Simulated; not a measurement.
CaO (rock salt, space group No. 225) under volume change, LDA (plane waves, PAW), scaled uniformly.

| V (Å³/atom) | E − E(relaxed) (meV/atom) | P (GPa) | gap on the k-mesh (eV) |
|---|---|---|---|
| 11.865 | ? | ? | ? |
| 12.257 | 21.1 | 9.14 | 3.39 |
| 12.648 | 5.0 | 4.20 | 3.42 |
| 13.039 | 0.0 | 0.00 | 3.45 |
| 13.430 | 4.5 | -3.57 | 3.47 |
| 13.821 | 17.1 | -6.61 | 3.48 |
| 14.212 | ? | ? | ? |

Q: Complete the blanks.

A: 
- 11.865, E − E(relaxed) (meV/atom): 50.4
- 11.865, P (GPa): 14.96
- 11.865, gap on the k-mesh (eV): 3.35
- 14.212, E − E(relaxed) (meV/atom): 36.4
- 14.212, P (GPa): -9.20
- 14.212, gap on the k-mesh (eV): 3.49

Q: What does a third-order Birch–Murnaghan fit give for V₀, B₀ and B′?

A: V₀ = 13.04 Å³/atom, B₀ = 129 GPa, B′ = 4.4.

Q: How does the gap respond to pressure near equilibrium?

A: dE_g/d ln V ≈ 0.8 eV, so dE_g/dP = −(dE_g/d ln V)/B₀ ≈ -5.9 meV/GPa (for the gap sampled on this mesh).

Space group Fm-3m (rock salt). The cell was relaxed with LDA under the symmetry of its start; phonons on a q-mesh show no instability.

Potentials: the earlier of the program's two PAW sets. The files were generated under PBE; for other functionals the program regenerates the frozen cores, and for LDA and PBEsol the local potential too.
